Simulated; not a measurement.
ZrAg:
Space group Cmcm (No. 63); a = 2.876 Å, b = 11.404 Å, c = 4.696 Å, α = β = γ = 90.00°

```json
[
 {"atom": "Zr", "site": "4c", "symmetry": "m2m", "x": "0.0000", "y": "0.3368", "z": "0.2500"},
 {"atom": "Ag", "site": "4c", "symmetry": "m2m", "x": "0.0000", "y": "0.0700", "z": "0.2500"}
]
```
(The calculation used a cell of 4 atoms; values per cell refer to that cell.)

Relaxed at zero pressure with PBEsol (plane waves, PAW).

### Question
The volume is lowered by 9 % and shape and atoms relax at that volume. What pressure results, and how do the axes share the change?

### Answer
13.4 GPa; a -3.8 %, b -2.9 %, c -2.6 %; the energy rises by 67 meV/atom.

### Question
Give the new structure.

### Answer

Space group Cmcm (No. 63); a = 2.765 Å, b = 11.075 Å, c = 4.576 Å, α = β = γ = 90.00°

```json
[
 {"atom": "Zr", "site": "4c", "symmetry": "m2m", "x": "0.0000", "y": "0.3347", "z": "0.2500"},
 {"atom": "Ag", "site": "4c", "symmetry": "m2m", "x": "0.0000", "y": "0.0693", "z": "0.2500"}
]
```

The phase is kept; no other phase was compared at this pressure.

The start of the workflow was typed in or built on a structure type; neither database checked (COD, Materials Project) lists it. COD files the formula under space group No. 129, so this cell is another polymorph or a model. Its standing as an ambient phase is unchecked. The cell was relaxed with PBEsol under the symmetry of its start; whether a distortion lowers the energy is not shown. The run is not spin-polarised. Axis ratios of metals converge slowly with the k-mesh, so a and c are less sure than the volume.

Potentials: the earlier of the program's two PAW sets. The files were generated under PBE; for other functionals the program regenerates the frozen cores, and for LDA and PBEsol the local potential too.
